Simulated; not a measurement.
Given:

ZnS:
Space group R3m, hexagonal axes (No. 160); a = b = 3.835 Å, c = 47.065 Å, α = β = 90.00°, γ = 120.00°

```csv
atom,site,symmetry,x,y,z
Zn,3a,3m,0.0000,0.0000,0.0001
Zn,3a,3m,0.0000,0.0000,0.7333
Zn,3a,3m,0.0000,0.0000,0.4666
Zn,3a,3m,0.0000,0.0000,0.8667
Zn,3a,3m,0.0000,0.0000,0.6000
S,3a,3m,0.0000,0.0000,0.0501
S,3a,3m,0.0000,0.0000,0.7833
S,3a,3m,0.0000,0.0000,0.5166
S,3a,3m,0.0000,0.0000,0.9167
S,3a,3m,0.0000,0.0000,0.6500
```
(The calculation used a cell of 10 atoms; values per cell refer to that cell.)

This is the HSE06-relaxed structure.

**Question.** All from DFT-HSE06 with PAW potentials, unless another level is named. Predict the band gap.

**Answer.** 3.33 eV (direct).

**Question.** What about the valence-band maximum?

**Answer.** at Γ.

The workflow started from an entry of the Crystallography Open Database (COD), which files this formula under 4 space groups. It is not the phase usual at ambient conditions (space group No. 186, 216). The HSE06 relaxation kept the symmetry of its start; whether a distortion lowers the energy is not shown. The hybrid was solved on a coarse mesh, the path and, where they were found, the r²SCAN edge points; its band edges are the extreme levels among these.

Potentials: the later of the program's two PAW sets.
